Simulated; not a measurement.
In plane-wave PAW PBE, Zr2Si in the tetragonal phase (I4/mcm; Zr on 8h, Si on 4a) relaxes to a = 6.624 Å, c = 5.315 Å. Against the elements it lies at -0.79 eV/atom, with no fitted shifts.

Electronic character: metallic (no gap).

The workflow started from a Materials Project entry (that database holds measured and hypothetical structures alike); the Crystallography Open Database files this formula in space group No. 140, but the cells were not matched. Whether it is the stable phase at ambient conditions was not checked. The cell was relaxed with PBE under the symmetry of its start; its stability against distortions is not shown here. No spin polarisation was allowed. The references are the lowest solids computed at this level, not always the standard phases. Spin–orbit coupling is left out wherever it is not named.

Potentials: the earlier of the program's two PAW sets.
